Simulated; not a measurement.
## AcB₂ (AlB2-type structure)

Level of theory: DFT, r²SCAN, scalar-relativistic, no spin polarisation; plane waves to 600 eV with PAW datasets, Γ-centred 12×12×8 mesh, 0.05 eV Gaussian smearing. The datasets are the program's generated set soft_2.

```cif
data_structure
_symmetry_space_group_name_H-M 'P 1'
_symmetry_Int_Tables_number 1
_cell_length_a 3.5919
_cell_length_b 3.5919
_cell_length_c 4.5835
_cell_angle_alpha 90.000
_cell_angle_beta 90.000
_cell_angle_gamma 120.000
_cell_volume 51.21
loop_
_atom_site_label
_atom_site_type_symbol
_atom_site_fract_x
_atom_site_fract_y
_atom_site_fract_z
_atom_site_occupancy
Ac1 Ac 0.00000 0.00000 0.00000 1
B1 B 0.33333 0.66667 0.50000 1
B2 B 0.66667 0.33333 0.50000 1
```

This is a trial structure made by placing the elements on a prototype's sites, so it needn't be the stable form.

The pressure at this geometry is -9.6 GPa.

**Question.** Which orbitals carry the states at the Fermi level, and how many states are there?

**Answer.** Within 0.1 eV of it: Ac 6d 46 %, B 2p 39 %, Ac 5f 8 % (shares among the projected shells; no valence p shell of Ac is among them). The density of states at the Fermi level is about 2 states/eV per cell, averaged over 0.3 eV.

Density of states (tetrahedra, averaged over 0.3 eV; states/eV per cell of 3 atoms; energy in eV from the Fermi level):

| E (eV) | DOS |
| --- | --- |
| -7.60 | 0.99 |
| -7.30 | 0.66 |
| -7.00 | 0.44 |
| -6.70 | 0.25 |
| -6.40 | 0.19 |
| -6.10 | 0.38 |
| -5.80 | 0.81 |
| -5.50 | 0.78 |
| -5.20 | 0.73 |
| -4.90 | 0.57 |
| -4.60 | 0.48 |
| -4.30 | 0.41 |
| -4.00 | 0.40 |
| -3.70 | 0.46 |
| -3.40 | 0.55 |
| -3.10 | 0.79 |
| -2.80 | 0.83 |
| -2.50 | 1.40 |
| -2.20 | 2.27 |
| -1.90 | 2.02 |
| -1.60 | 1.72 |
| -1.30 | 1.86 |
| -1.00 | 1.85 |
| -0.70 | 1.59 |
| -0.40 | 1.64 |
| -0.10 | 2.11 |
| 0.20 | 1.39 |
| 0.50 | 0.92 |
| 0.80 | 0.45 |
| 1.10 | 0.35 |
| 1.40 | 0.70 |
| 1.70 | 1.09 |
| 2.00 | 1.37 |
| 2.30 | 1.21 |
| 2.60 | 0.96 |
| 2.90 | 0.90 |
| 3.20 | 1.10 |
| 3.50 | 1.43 |

The calculation's cell holds 27 valence electrons, an odd number. Without magnetic order each band takes two, so one stays part-filled and the crystal must be a metal.

These numbers lack spin–orbit coupling. Spin polarisation wasn't tried.

Run time: the r2SCAN single point behind this (3 atoms in its input) took 52 s of wall time on 4 threads (processor not recorded). The program was a development build.
